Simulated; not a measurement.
CeCo3B2:
```yaml
crystal:
  lattice:
    - [5.11889, 0.00000, 0.00000]
    - [-2.55945, 4.43309, 0.00000]
    - [0.00000, 0.00000, 2.89330]
  atoms:
    - { symbol: Co, position: [0.50000, 0.00000, 0.50000], spin: 0.6 }
    - { symbol: Co, position: [0.50000, 0.50000, 0.50000], spin: 0.6 }
    - { symbol: Co, position: [0.00000, 0.50000, 0.50000], spin: 0.6 }
    - { symbol: B, position: [0.33333, 0.66667, 0.00000], spin: -0.1 }
    - { symbol: B, position: [0.66667, 0.33333, 0.00000], spin: -0.1 }
    - { symbol: Ce, position: [0.00000, 0.00000, 0.00000], spin: -0.8 }
```

Relaxed with r²SCAN. Special points in fractions of this cell's reciprocal vectors: Γ (0.000, 0.000, 0.000); M (0.500, 0.000, 0.000); K (0.333, 0.333, 0.000); A (0.000, 0.000, 0.500); L (0.500, 0.000, 0.500); H (0.333, 0.333, 0.500).

### Question
List the band energies nearest the Fermi level at these points for plane-wave PAW r²SCAN.

### Answer
In eV from the Fermi level; about four levels below and three above (degenerate sets whole), none deeper than 8.9 eV; points with the same levels are listed once.

```csv
k,below,above
Γ ↑,-1.23 -0.54 -0.07 -0.07,0.52 0.52 0.63 0.63
M ↑,-1.84 -1.84 -1.59 -1.33,0.21 0.38 0.74
K ↑,-1.69 -1.69 -1.63 -1.57,0.19 0.79 0.79
A ↑,-1.35 -1.35 -1.27 -0.52,1.16 1.16 1.19
L ↑,-1.42 -1.26 -1.18 -0.84,0.40 0.65 0.96
H ↑,-1.42 -1.37 -1.37 -0.72,0.60 0.85 0.85
Γ ↓,-1.00 -1.00 -0.79 -0.25 -0.25,0.44 0.44 0.54
M ↓,-1.47 -1.46 -1.05 -0.95,0.02 0.63 0.72
K ↓,-1.31 -1.31 -1.30 -0.82 0.00,0.71 0.73 0.73
A ↓,-1.51 -1.51 -1.10 -1.10 -0.03,0.55 0.55 0.66
L ↓,-1.25 -0.82 -0.81 -0.28,0.32 0.37 0.55
H ↓,-1.22 -1.22 -1.16 -0.70 -0.31,0.33 0.42 0.42
```

Space group P6/mmm. The workflow started from an entry of the Crystallography Open Database (COD). Its standing as an ambient phase is unchecked. The cell was relaxed with r²SCAN under the symmetry of its start, which this spin order keeps; its stability against distortions is not shown here. Spin order of the final state: ferrimagnetic, the only order run, not a proven ground state. Caveat: open 4f shells can settle in a state that is not the lowest. The program gave a warning on the electronic state, which may not be the lowest. No Hubbard U is applied. Spin–orbit coupling is left out wherever it is not named.

Potentials: the later of the program's two PAW sets.
